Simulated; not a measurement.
Theory: DFT PBE, scalar-relativistic, plane waves, PAW. The screen uses 420 eV, coarse Γ-centred meshes (up to 0.6 Å⁻¹ on the start cell), Gaussian smearing of 0.2 eV, tolerances of 0.08 eV/Å and 0.8 GPa and 16 steps at most, with the symmetry of each start kept. No spin polarisation. Energies are free energies per atom, good to about 0.1 eV/atom between metallic cells, end volumes are rough, and groups of ends are read at 0.1 Å.

Two trial cells of Li3Au, not yet relaxed:

A.

```
CELL_PARAMETERS angstrom
-1.65315 2.74645 3.28486
1.65315 -2.74645 3.28486
1.65315 2.74645 -3.28486
ATOMIC_POSITIONS crystal
Li 0.35727 0.07462 0.28265
Li 0.79198 0.07462 0.71735
Li 0.52108 0.52108 0.00000
Au 0.09232 0.59232 0.50000
```

B.

```
CELL_PARAMETERS angstrom
2.58988 -2.76464 0.00000
2.58988 2.76464 0.00000
-0.97214 0.00000 4.44446
ATOMIC_POSITIONS crystal
Li 0.00000 0.00000 0.00000
Li 0.50000 0.50000 0.00000
Li 0.00000 0.00000 0.50000
Au 0.50000 0.50000 0.50000
```

Problem. Which is lower as given, and which after relaxing?

Solution. As given, B is lower by 0.53 eV/atom. Relaxed, A is lower by 0.16 eV/atom, so the order turns round. A goes from Imm2 at 14.9 Å³/atom to I4/mmm at 15.7 Å³/atom and gains 0.89 eV/atom. B goes from C2/m at 15.9 Å³/atom to Fmmm at 16.6 Å³/atom and gains 0.20 eV/atom. The closest pair in A goes from Li–Li at 2.07 Å to Li–Au at 2.73 Å. The closest pair in B goes from Li–Au and Li–Li at 2.27 Å to Li–Au and Li–Li at 2.59 Å. At the end: counting all near atoms (those within 1.25 times the shortest distance at each site; a plus sign parts nearer from farther groups), A has Li 8+4+2, Au 8+4+2 and B has Li 8, Au 8.

These runs have no spin–orbit coupling, which can matter for Au.

Cost: of two of the runs behind this (PBE cell relaxation; inputs of 4 atoms), the shorter took 15 s of wall time and the longer 66 s, on one thread of Intel Xeon at 2.3 GHz. Launch command: `dft run input.yaml --threads 1 --pin off --max-ram 2560MiB --backend cpu --events-out ev --progress --plain --runs-dir out`. The hosts were shared with other jobs. The program was a development build.
